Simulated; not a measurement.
# CdI2-type AcSe2

The computed numbers are results of PBE, scalar-relativistic (no spin polarisation) in a plane-wave PAW code at 600 eV, Γ-centred 8×8×6 mesh, 0.05 eV Gaussian smearing. The datasets are the program's generated set soft_2.

```xyz
3
Lattice="4.7504 0.0000 0.0000 -2.3752 4.1140 0.0000 0.0000 0.0000 5.5020" Properties=species:S:1:pos:R:3 pbc="T T T"
Ac    0.0000    0.0000    0.0000
Se    0.0000    2.7427    1.4563
Se    2.3752    1.3713    4.0457
```

The structure was built from a prototype; whether the compound forms in it isn't claimed.

The cell is relaxed to zero pressure at this level.

Path: Γ–M–K–Γ–A–L–H–A | L–M | H–K, with Γ = (0.000, 0.000, 0.000), M = (0.500, 0.000, 0.000), K = (0.333, 0.333, 0.000), A = (0.000, 0.000, 0.500), L = (0.500, 0.000, 0.500), H = (0.333, 0.333, 0.500) in reciprocal vectors of the calculation's cell.

Task: Is it a metal or an insulator, and if it has a gap, where are the band edges on this path?

Result: A metal: bands cross the Fermi level.

Bands as a text map, energy in eV from the Fermi level (dashes), each leg drawn with the same width:
```
  3.71 |***             **  ******    *  ***         ***  ***         *    
  3.43 |  *               ***  **********              ***   *         *   
  3.14 |** *            **   **                               *         *  
  2.86 |    **   *******                                       *         **
  2.57 |      ***                                               ***        
  2.29 |                                                                   
  2.00 |                                                                   
  1.71 |                                                                   
  1.43 |                                                                   
  1.14 |                                                                   
  0.86 |                                                                   
  0.57 |*                    *                                             
  0.29 | **                ** **          ****      **    ***              
  0.00 |**-*-------********-***-*------***----**---*-**------**---------***
 -0.29 | ****  ****        **  ***    * *************  *  **** *********   
 -0.57 |  * ***   *********      ********    *          **   ***     ******
 -0.86 |     ******     *  *      *   *       *   *   **        *****      
 -1.14 |   ** *****     **         ***         *** ***  **      ***        
 -1.43 |   ****  ***** *  *         *        **  ***  *  *    ***  *       
 -1.71 |  ***       ****** *     ***************       *******      *******
 -2.00 |******           ** *******  *****      ****** **          ** *    
 -2.29 | **   ***********  **  **      **      **   ***         ***    ****
 -2.57 |*                    **          ** ***             ****           
 -2.86 |                                   *              **               
 -3.14 |                                                                   
 -3.43 |                                                                   
 -3.71 |                                                                   
 -4.00 |                                                                   
        Γ      M      K      Γ      A      L      H      AL       MH      K
```

With 53 valence electrons in the calculation's cell and no magnetic order, the bands, two electrons each, can't all be full or empty: band theory demands a metal. A formal count (Ac³⁺, Se²⁻) falls 1 electron a formula unit short of closing the anions' shells, so the anion bands keep holes, which fits the metal found.

Spin–orbit coupling, which matters for such heavy elements, is left out. Spin polarisation wasn't tried. The structure is layered, and this functional has no dispersion term, so the layers' spacing is poorly fixed, often too long, and so is what hangs on it.

Run time: a run of the PBE single point behind this (3 atoms in its input) took 48 s of wall time on 2 threads of Arm Neoverse V2, with a peak memory of 0.99 GiB. Launch command: `dft run input.yaml --threads 2 --pin off --max-ram 3072MiB --backend cpu --events-out ev --progress --plain --runs-dir out`. The host was shared with other jobs. The program was a development build.
